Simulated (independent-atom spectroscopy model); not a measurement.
Calculated: specular X-ray reflectivity by Parratt recursion with Névot-Croce roughness and Henke factors; no beam divergence or background; θ is the grazing angle of incidence, not 2θ. Photon energy 8047.8 eV (λ = 1.5406 Å).

**Question.** A film of Ag lies on Si (density 2.33 g/cm³, roughness 0.24 nm). What thickness, density and surface roughness give this curve?

```
θ (°)  log₁₀ R
 0.09    -0.02
 0.13    -0.03
 0.17    -0.04
 0.21    -0.05
 0.25    -0.06
 0.29    -0.08
 0.33    -0.11
 0.37    -0.16
 0.41    -0.35
 0.45    -0.95
 0.49    -0.91
 0.53    -1.69
 0.57    -1.47
 0.61    -1.46
 0.65    -2.24
 0.69    -2.17
 0.73    -1.85
 0.77    -2.19
 0.81    -3.37
 0.85    -2.43
 0.89    -2.28
 0.93    -2.76
 0.97    -4.01
 1.01    -2.78
 1.05    -2.67
 1.09    -3.15
 1.13    -4.77
 1.17    -3.15
 1.21    -3.00
 1.25    -3.42
 1.29    -5.59
 1.33    -3.53
 1.37    -3.30
 1.41    -3.62
 1.45    -4.90
 1.49    -3.93
 1.53    -3.60
 1.57    -3.80
 1.61    -4.61
 1.65    -4.33
 1.69    -3.90
 1.73    -3.98
 1.77    -4.52
 1.81    -4.65
 1.85    -4.20
 1.89    -4.18
 1.93    -4.53
 1.97    -4.84
 2.01    -4.49
 2.05    -4.39
 2.09    -4.60
 2.13    -4.92
 2.17    -4.75
 2.21    -4.60
 2.25    -4.71
 2.29    -4.97
 2.33    -4.96
 2.37    -4.82
 2.41    -4.86
 2.45    -5.04
```

**Answer.** The curve was made with thickness 25.3 nm, density 9.14 g/cm³ and roughness 0.69 nm. In a fit the fringe spacing fixes the thickness, the fringe contrast, and the critical angle where the film's is the higher one, the density, and the decay at high angle the roughness. Three successive clear minima on this grid, from 1.97° to 2.29°, give λ/(2Δsin θ) ≈ 28 nm without a refraction correction.
